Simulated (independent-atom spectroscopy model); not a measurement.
# X-ray reflectivity of Sc / Si

Simulated: specular X-ray reflectivity by Parratt recursion with Névot-Croce roughness and Henke factors; no beam divergence or background; θ is the grazing angle of incidence, not 2θ. Photon energy 6930.3 eV; layers from the top.

```csv
layer,density (g/cm³),thickness (nm),roughness of its top (nm)
Sc,2.86,32.7,0.59
Si,2.33,substrate,0.19
```

| θ (°) | log₁₀ R |
| --- | --- |
| 0.08 | -0.03 |
| 0.11 | -0.04 |
| 0.14 | -0.05 |
| 0.17 | -0.07 |
| 0.2 | -0.09 |
| 0.23 | -0.13 |
| 0.26 | -0.23 |
| 0.29 | -0.54 |
| 0.32 | -1.06 |
| 0.35 | -1.22 |
| 0.38 | -1.40 |
| 0.41 | -1.73 |
| 0.44 | -1.91 |
| 0.47 | -1.92 |
| 0.5 | -2.04 |
| 0.53 | -2.29 |
| 0.56 | -2.48 |
| 0.59 | -2.47 |
| 0.62 | -2.48 |
| 0.65 | -2.64 |
| 0.68 | -2.87 |
| 0.71 | -2.97 |
| 0.74 | -2.91 |
| 0.77 | -2.93 |
| 0.8 | -3.10 |
| 0.83 | -3.32 |
| 0.86 | -3.37 |
| 0.89 | -3.29 |
| 0.92 | -3.31 |
| 0.95 | -3.48 |
| 0.98 | -3.70 |
| 1.01 | -3.73 |
| 1.04 | -3.64 |
| 1.07 | -3.64 |
| 1.1 | -3.80 |
| 1.13 | -4.03 |
| 1.16 | -4.07 |
| 1.19 | -3.96 |
| 1.22 | -3.94 |
| 1.25 | -4.09 |
| 1.28 | -4.34 |
| 1.31 | -4.40 |
| 1.34 | -4.26 |
| 1.37 | -4.22 |
| 1.4 | -4.36 |
| 1.43 | -4.62 |
| 1.46 | -4.72 |
| 1.49 | -4.56 |
| 1.52 | -4.49 |
| 1.55 | -4.61 |

The reflectivity stays below one half from 0.29° on. Away from its ends the grid shows 6 minima deeper than 0.02 in log₁₀ R, and log₁₀ R is -4.6 at 1.55°.
